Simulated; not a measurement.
BaTiO$_{3}$:
```
BaTiO3
1.0
    0.00000     2.89075    -2.91602
    0.00000     2.89075     2.91602
    3.97214     0.00000     0.00000
Ba Ti O
1 1 3
Direct
  0.99166   0.00834   0.00000
  0.47550   0.52450   0.50000
  0.51004   0.97311   0.50000
  0.02689   0.48996   0.50000
  0.51602   0.48398   0.00000
```

Relaxed with PBE. Special points in fractions of this cell's reciprocal vectors: Γ (0.000, 0.000, 0.000); Y (-0.500, 0.500, 0.000); C0 (-0.496, 0.504, 0.000); Σ0 (0.496, 0.496, 0.000); Z (0.000, 0.000, 0.500); A0 (0.496, 0.496, 0.500); E0 (-0.496, 0.504, 0.500); T (-0.500, 0.500, 0.500); S (0.000, 0.500, 0.000); R (0.000, 0.500, 0.500).

**Question.** List the band energies nearest the valence-band maximum at these points for PBE (plane waves, PAW).

**Answer.** In eV from the valence-band maximum; about four levels below and three above (degenerate sets whole), none deeper than 8.9 eV; points with the same levels are listed once.

```json
[
 {"k": "Γ", "below": "-1.13 -0.68 -0.60 -0.51", "above": "2.39 2.71 2.74"},
 {"k": "Y", "below": "-1.57 -0.96 -0.84 -0.31", "above": "3.73 3.83 4.01"},
 {"k": "Z", "below": "-1.62 -1.43 -1.30 -1.16", "above": "2.80 3.66 3.93"},
 {"k": "A0", "below": "-2.33 -0.27 -0.04 0.00", "above": "4.18 4.23 4.40"},
 {"k": "S", "below": "-1.73 -1.62 -1.02 -0.79", "above": "2.63 3.75 3.75"},
 {"k": "R", "below": "-1.68 -0.96 -0.90 -0.05", "above": "3.79 3.82 4.14"}
]
```

Space group Amm2. This is a known low-temperature phase of the composition, computed here at zero pressure and temperature. Symmetry was held in the PBE relaxation; whether a distortion lowers the energy is not shown. The run is not spin-polarised. Spin–orbit coupling is left out wherever it is not named.

Potentials: the later of the program's two PAW sets.
